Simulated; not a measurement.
Relaxation of a generated cell, Be built in the AFLOW prototype A_hP6_194_h (as in C); 6 atoms in the cell, which starts as P6₃/mmc (No. 194), hP6; a = 4.6297 Å, b = 4.6297 Å, c = 2.6338 Å, α = 90.00°, β = 90.00°, γ = 120.00°. Computed with r2SCAN (plane waves to 500 eV, PAW, scalar-relativistic). Γ-centred k-mesh 8×8×12 on the run's cell (coarser than for final values), Fermi–Dirac smearing 0.05 eV. This is the first round of the run.

The optimiser's lines from the output (shortened; P is positive under compression):

```
relax step   1: F+E_penalty+E_count = -535.53369158 eV  Δ(F+E_penalty+E_count) = +0.000e0 eV  max|allowed force component| = 2.073e0 eV/Å  Δτ_max = 0.0000 Å  P = +118.133 GPa  Ω = 48.891 Å³  (7 SCF iters, dr2 threshold 1.00e-7 eV, accepted)
relax step   2: F+E_penalty+E_count = -539.44003811 eV  Δ(F+E_penalty+E_count) = -3.906e0 eV  max|allowed force component| = 1.408e0 eV/Å  Δτ_max = 0.0073 Å  P = +85.467 GPa  Ω = 54.784 Å³  (5 SCF iters, dr2 threshold 6.00e-7 eV, accepted)
relax step   3: F+E_penalty+E_count = -542.28311251 eV  Δ(F+E_penalty+E_count) = -2.843e0 eV  max|allowed force component| = 9.141e-1 eV/Å  Δτ_max = 0.0121 Å  P = +62.709 GPa  Ω = 60.380 Å³  (5 SCF iters, dr2 threshold 6.00e-7 eV, accepted)
relax step   4: F+E_penalty+E_count = -544.39942759 eV  Δ(F+E_penalty+E_count) = -2.116e0 eV  max|allowed force component| = 7.320e-1 eV/Å  Δτ_max = 0.0132 Å  P = +46.481 GPa  Ω = 65.640 Å³  (5 SCF iters, dr2 threshold 6.00e-7 eV, accepted)
relax step   5: F+E_penalty+E_count = -546.02505280 eV  Δ(F+E_penalty+E_count) = -1.626e0 eV  max|allowed force component| = 6.820e-1 eV/Å  Δτ_max = 0.0156 Å  P = +34.519 GPa  Ω = 70.405 Å³  (5 SCF iters, dr2 threshold 6.00e-7 eV, accepted)
relax step   6: F+E_penalty+E_count = -547.32952220 eV  Δ(F+E_penalty+E_count) = -1.304e0 eV  max|allowed force component| = 7.198e-1 eV/Å  Δτ_max = 0.0186 Å  P = +25.366 GPa  Ω = 74.509 Å³  (5 SCF iters, dr2 threshold 6.00e-7 eV, accepted)
relax step   7: F+E_penalty+E_count = -548.48946484 eV  Δ(F+E_penalty+E_count) = -1.160e0 eV  max|allowed force component| = 1.009e0 eV/Å  Δτ_max = 0.0258 Å  P = +18.774 GPa  Ω = 76.526 Å³  (5 SCF iters, dr2 threshold 6.00e-7 eV, accepted)
relax step   8: F+E_penalty+E_count = -549.62010370 eV  Δ(F+E_penalty+E_count) = -1.131e0 eV  max|allowed force component| = 1.260e0 eV/Å  Δτ_max = 0.0305 Å  P = +13.364 GPa  Ω = 77.400 Å³  (5 SCF iters, dr2 threshold 6.00e-7 eV, accepted)
relax step   9: F+E_penalty+E_count = -550.99187343 eV  Δ(F+E_penalty+E_count) = -1.372e0 eV  max|allowed force component| = 1.600e0 eV/Å  Δτ_max = 0.0526 Å  P = +8.496 GPa  Ω = 74.774 Å³  (5 SCF iters, dr2 threshold 6.00e-7 eV, accepted)
relax step  10: F+E_penalty+E_count = -552.09354752 eV  Δ(F+E_penalty+E_count) = -1.102e0 eV  max|allowed force component| = 1.619e0 eV/Å  Δτ_max = 0.0410 Å  P = +3.106 GPa  Ω = 74.515 Å³  (5 SCF iters, dr2 threshold 6.00e-7 eV, accepted)
relax step  11: F+E_penalty+E_count = -553.18515113 eV  Δ(F+E_penalty+E_count) = -1.092e0 eV  max|allowed force component| = 1.428e0 eV/Å  Δτ_max = 0.0563 Å  P = -1.427 GPa  Ω = 72.926 Å³  (5 SCF iters, dr2 threshold 6.00e-7 eV, accepted)
relax step  12: F+E_penalty+E_count = -554.08568029 eV  Δ(F+E_penalty+E_count) = -9.005e-1 eV  max|allowed force component| = 1.155e0 eV/Å  Δτ_max = 0.0638 Å  P = -1.894 GPa  Ω = 67.533 Å³  (5 SCF iters, dr2 threshold 6.00e-7 eV, accepted)
relax step  13: F+E_penalty+E_count = -554.27971240 eV  Δ(F+E_penalty+E_count) = -1.940e-1 eV  max|allowed force component| = 1.159e-1 eV/Å  Δτ_max = 0.0748 Å  P = +4.215 GPa  Ω = 60.648 Å³  (5 SCF iters, dr2 threshold 6.00e-7 eV, accepted)
relax step  14: F+E_penalty+E_count = -554.39780524 eV  Δ(F+E_penalty+E_count) = -1.181e-1 eV  max|allowed force component| = 3.467e-4 eV/Å  Δτ_max = 0.0056 Å  P = +0.127 GPa  Ω = 63.994 Å³  (5 SCF iters, dr2 threshold 6.00e-7 eV, accepted)
relax step  15: F+E_penalty+E_count = -554.39823568 eV  Δ(F+E_penalty+E_count) = -4.304e-4 eV  max|allowed force component| = 5.309e-5 eV/Å  Δτ_max = 0.0000 Å  P = -0.000 GPa  Ω = 64.051 Å³  (3 SCF iters, dr2 threshold 6.00e-7 eV, accepted)
relax step  16: F+E_penalty+E_count = -554.39824060 eV  Δ(F+E_penalty+E_count) = -4.916e-6 eV  max|allowed force component| = 2.085e-6 eV/Å  Δτ_max = 0.0000 Å  P = -0.000 GPa  Ω = 64.056 Å³  (3 SCF iters, dr2 threshold 2.05e-8 eV, accepted)
relax step  17: F+E_penalty+E_count = -554.42384725 eV  Δ(F+E_penalty+E_count) = -2.561e-2 eV  max|allowed force component| = 2.206e-6 eV/Å  Δτ_max = 0.0000 Å  P = +0.264 GPa  Ω = 64.056 Å³  stress off target by 7.35e-1 GPa  SCF on the basis re-selected at this cell (its energy is not comparable with the rows above)  (7 SCF iters)
relax step  18: F+E_penalty+E_count = -554.42413103 eV  Δ(F+E_penalty+E_count) = -2.838e-4 eV  max|allowed force component| = 1.916e-4 eV/Å  Δτ_max = 0.0000 Å  P = +0.032 GPa  Ω = 64.233 Å³  (3 SCF iters, dr2 threshold 6.00e-7 eV, accepted)
relax step  19: F+E_penalty+E_count = -554.42413368 eV  Δ(F+E_penalty+E_count) = -2.650e-6 eV  max|allowed force component| = 6.283e-6 eV/Å  Δτ_max = 0.0000 Å  P = +0.000 GPa  Ω = 64.261 Å³  (3 SCF iters, dr2 threshold 3.54e-9 eV, accepted)
relax step  20: F+E_penalty+E_count = -554.42413491 eV  Δ(F+E_penalty+E_count) = -1.233e-6 eV  max|allowed force component| = 6.776e-6 eV/Å  Δτ_max = 0.0000 Å  P = +0.000 GPa  Ω = 64.261 Å³  stress off target by 8.96e-4 GPa  SCF on the basis re-selected at this cell (its energy is not comparable with the rows above)  (3 SCF iters)
```

From the first to the last row the energy changes by -3.15 eV/atom and the volume by +31.4 %. The last row is marked as not comparable with the walk above it, whose basis was carried along; it does compare with step 1, since both stand on a basis selected at the nominal cutoff for their own cell.

Later rounds, restarted from the end of this one on a renewed k-mesh, logged 8 more steps and released under 0.01 eV/atom more. The final structure after all rounds: P6/mmm (No. 191), hP3; a = 4.298 Å, b = 4.298 Å, c = 2.008 Å, α = 90.00°, β = 90.00°, γ = 120.00°. Between re-selections the logged energies stand on a plane-wave basis carried along with the cell. No spin polarisation in the result.

The run could not lower the symmetry of its start; a shaken copy of this end point relaxes with r2SCAN to P6₃/mmc (No. 194), 0.94 eV/atom lower.

The relaxed structure here is a generated cell of Be: the first start was made by placing the elements on the sites of a structure type, and the end was not matched to a known phase here, so it may be hypothetical. Known forms of Be include space group No. 194.
